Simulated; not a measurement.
Task: Name crystals whose computed values (plane-wave PAW PBEsol) fall in these windows: B₀ by P(V) fit (GPa) 290 to 400; G_Hill (GPa) 200 to 270.

Result: 

```csv
crystal,B₀ by P(V) fit (GPa),G_Hill (GPa)
"NbN, P-6m2 (Nb on 1f, N on 1c)",336,228
"VC, rock salt",328,228
"SiO2, Pbcn (Si on 4c, O on 8d)",307,220
"TiN, rock salt",300,202
```
Others may fit too.

Not the usual ambient phase: NbN, P-6m2 (Nb on 1f, N on 1c); SiO2, Pbcn (Si on 4c, O on 8d). Began spin-polarised and lost the moments: VC, rock salt. All cells were relaxed under the symmetry of their starts (and spin orders); stability against distortions was not tested throughout. Rows with no word on spin ran without spin polarisation. Scalar-relativistic: spin–orbit coupling is off unless named, which matters more the heavier the elements.

Potentials: the later of the program's two PAW sets.
